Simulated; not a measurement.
A starting guess for Al:

```
CELL_PARAMETERS angstrom
      2.86378     0.00000     0.00000
     -1.43189     2.48011     0.00000
      0.00000     0.00000    28.05922
ATOMIC_POSITIONS crystal
  Al 0.66667 0.33333 0.66667
  Al 0.00000 0.00000 0.75000
  Al 0.66667 0.33333 0.83333
  Al 0.33333 0.66667 0.91667
  Al 0.00000 0.00000 0.00000
  Al 0.66667 0.33333 0.08333
  Al 0.33333 0.66667 0.16667
  Al 0.00000 0.00000 0.25000
  Al 0.33333 0.66667 0.33333
  Al 0.66667 0.33333 0.41667
  Al 0.00000 0.00000 0.50000
  Al 0.33333 0.66667 0.58333
```

### Question
What pressure and largest force component does r²SCAN in a plane-wave PAW code find here?

### Answer
-3.6 GPa and 0.06 eV/Å.

### Question
Cell and atoms are relaxed under the start's symmetry. What changes?

### Answer
The volume shrinks by 4.2 % and the energy changes by -9 meV/atom; space group P6_3/mmc. Structure at the end of this first relaxation, on a coarse k-mesh:
```
CELL_PARAMETERS angstrom
      2.83066     0.00000     0.00000
     -1.41533     2.45142     0.00000
      0.00000     0.00000    27.52664
ATOMIC_POSITIONS crystal
  Al 0.66667 0.33333 0.66618
  Al 0.00000 0.00000 0.75000
  Al 0.66667 0.33333 0.83382
  Al 0.33333 0.66667 0.91697
  Al 0.00000 0.00000 0.00000
  Al 0.66667 0.33333 0.08303
  Al 0.33333 0.66667 0.16618
  Al 0.00000 0.00000 0.25000
  Al 0.33333 0.66667 0.33382
  Al 0.66667 0.33333 0.41697
  Al 0.00000 0.00000 0.50000
  Al 0.33333 0.66667 0.58303
```

The start of the workflow was typed in or built on a structure type; the Crystallography Open Database copy checked does not list it. It is not the phase usual at ambient conditions (space group No. 225). Symmetry was held in the r²SCAN relaxation; whether a distortion lowers the energy is not shown.

Potentials: the earlier of the program's two PAW sets. The files were generated under PBE; for other functionals the program regenerates the frozen cores, and for LDA and PBEsol the local potential too.
